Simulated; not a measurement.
Cu$_{3}$Se$_{2}$ in space group P-42_1m (No. 113; Cu on 2a, Cu on 4e, Se on 4e), plane-wave PAW PBE, all energies at zero smearing, with the estimated change up to a 700 eV cutoff added, with one set of potentials and settings (totals compare only within such a set). Cell of 10 atoms (6 Cu, 4 Se): -61628.694 eV.

| element | reference phase | E (eV/atom) |
|---|---|---|
| Cu | Fm-3m, 1 atoms in the cell | -6625.1757 |
| Se | P3_121, 3 atoms in the cell | -5469.0798 |

Formation energy per atom, worked out: (-61628.694 − 6×(-6625.1757) − 4×(-5469.0798))/10 = -0.132 eV/atom (-13 kJ per mol of atoms), at 0 K, without zero-point energy or fitted corrections.

The first step of the workflow began from a Materials Project structure, measured or hypothetical; the Crystallography Open Database files this formula in space group No. 113, but the cells were not matched. Whether it is the stable phase at ambient conditions was not checked. Symmetry was held in the PBE relaxation; its stability against distortions is not shown here. No spin polarisation was allowed. The references are the lowest solids computed at this level, not always the standard phases.

Potentials: the later of the program's two PAW sets.
